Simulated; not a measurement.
Input and command of a calculation (plane waves; scalar-relativistic PAW potentials unless the input names others):

```yaml
crystal:
  lattice:
    - [4.1755610654, 0.0, 0.0]
    - [0.0, 4.1755610654, 0.0]
    - [0.0, 0.0, 4.1755610654]
  atoms:
    - { symbol: ta, position: [0.0, 0.0, 0.0] }
    - { symbol: As, position: [0.0, 0.5, 0.5] }
    - { symbol: As, position: [0.5, 0.0, 0.5] }
    - { symbol: As, position: [0.5, 0.5, 0.0] }
basis:
  ecutwfc: 420
kpoints:
  mp_grid: { grid: [12, 12, 12] }
hamiltonian:
  xc: pbe
scf:
  occupations: { method: gaussian, width: 0.1 }
  max_iter: 50
output:
  forces: true
  eigenvalues: true
  stress: true
```

```bash
dft run input.yaml --threads 1 --pin off --max-ram 2560MiB --backend cpu --events-out ev --progress --plain --runs-dir out
```

What will the program do with this input?

The program refuses it, because of an unknown element (crystal.atoms[0].symbol: "Ta" → "ta"). With the sound run's settings it is accepted.

Abridged log:
```
Error: YAML parse error: error: line 7 column 17: `ta` is not an element symbol (H … Og, case-exact)
 --> <input>:7:17
  |
5 |     - [0.0, 0.0, 4.1755610654]
6 |   atoms:
7 |     - { symbol: ta, position: [0.0, 0.0, 0.0] }
  |                 ^ `ta` is not an element symbol (H … Og, case-exact)
8 |     - { symbol: As, position: [0.0, 0.5, 0.5] }
9 |     - { symbol: As, position: [0.5, 0.0, 0.5] }
  |
```